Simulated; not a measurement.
Polymorphs of ZnS, each relaxed with PBE+D3(BJ) (plane waves, PAW):

A: P4/nmm
a = b = 4.726 Å, c = 3.879 Å, α = β = γ = 90.00°

| atom | site | symmetry | x | y | z |
|---|---|---|---|---|---|
| Zn | 2c | 4mm | 0.5000 | 0.0000 | 0.0960 |
| S | 2a | -4m2 | 0.0000 | 0.0000 | 0.0000 |

B: rock salt (Fm-3m)
a = b = c = 5.033 Å, α = β = γ = 90.00°

| atom | site | symmetry | x | y | z |
|---|---|---|---|---|---|
| Zn | 4b | m-3m | 0.5000 | 0.5000 | 0.5000 |
| S | 4a | m-3m | 0.0000 | 0.0000 | 0.0000 |

Put the candidates in order of energy per atom at 0 K, lowest first, for PBE+D3(BJ).

B (+0 meV/atom), A (+383 meV/atom)

Constructed cells (a structure type filled with these elements, in neither database checked): A. Not the usual ambient phase: A; B. All cells were relaxed under the symmetry of their starts (and spin orders); stability against distortions was not tested throughout.

Energies hold the estimated change up to a 700 eV cutoff; steps of a few meV lie near the error of the meshes.

Potentials: the earlier of the program's two PAW sets.
